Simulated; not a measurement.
## Ga: computed property card

Ga:
```
CELL_PARAMETERS angstrom
      2.73476     0.00000     0.00000
      0.00000     3.28525     0.00000
     -1.35244     0.00000     3.98866
ATOMIC_POSITIONS crystal
  Ga 0.86139 0.25000 0.23269
  Ga 0.13861 0.75000 0.76731
```

Space group P2_1/m (No. 11); conventional cell a = 2.735 Å, b = 3.285 Å, c = 4.212 Å, α = γ = 90.00°, β = 108.73°.

Method: the unnamed program at the PBEsol level (PAW). Structure relaxed to zero pressure with the same functional. Other levels are named where they apply.

**Cell and energy**

```
Property             Result
---------------  ----------
Volume per atom    17.92 Å³
Density          6.46 g/cm³
```

**Electronic structure**

```
Quantity                                                                    Result
------------------------------------  --------------------------------------------
Electronic character                                             metallic (no gap)
Density of states at the Fermi level  0.33 states/eV per atom (mean over ±0.08 eV)
Gap with spin–orbit coupling                                       none (metallic)
```

**Mechanics**

```
Item                                   Value
----------------------------------  --------
Bulk modulus (Birch–Murnaghan fit)  60.7 GPa
Pressure derivative B′                   5.1
```

**Phonons**

```
Quantity                                       Result
-----------------------------  ----------------------
Highest zone-centre frequency               192 cm^-1
Zone-centre stability          no imaginary mode at Γ
```

The first step of the workflow began from a Materials Project structure, measured or hypothetical; the Crystallography Open Database files this formula in space group No. 63, but the cells were not matched. It is not the phase usual at ambient conditions (space group No. 64). The cell lies within 0.15 Å of space group Cmcm, so the lower symmetry may be a remainder of the relaxation. The cell keeps a stress of up to 0.2 GPa. The PBEsol relaxation kept the symmetry of its start. As this level gives no gap, phonon frequencies hold no LO–TO term and depend on the k-mesh and smearing (Fermi–Dirac, 0.1 eV here). Axis ratios of metals converge slowly with the k-mesh, so a and c are less sure than the volume. Spin–orbit coupling is left out wherever it is not named.

Potentials: the later of the program's two PAW sets.
